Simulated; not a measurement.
Here is the system:

CaF2 (fluorite), conventional cell a = b = c = 5.511 Å, α = β = γ = 90.00°. The calculation uses the primitive cell of 3 atoms, to which meshes and values per cell refer.

The volume is varied about the relaxed value V₀ at fixed cell shape. Symmetry pins the atoms to their sites.

These are PBE (plane waves to 420 eV, PAW, scalar-relativistic) values and carry that method's errors. k mesh 8×8×8 (Γ-centred), Fermi-Dirac smearing 0.05 eV. The energy includes the smearing's −TS. Stress and pressure are positive under compression. CaF2 was relaxed with its symmetry unable to fall. The relaxation of CaF2 began in Pca2_1 and ended in this group. ΔE is measured from the relaxed starting cell.

The scan covers V/V₀ from 0.900 to 1.100 in 11 points.

Problem. What is the fitted pressure derivative B₀′?

Solution. 4.4.

Problem. What bulk modulus B₀ follows from a third-order Birch-Murnaghan fit?

Solution. 77.5 GPa.

(A scan under strain: stresses follow from slopes of the energy per volume, elastic moduli from its curvatures.)
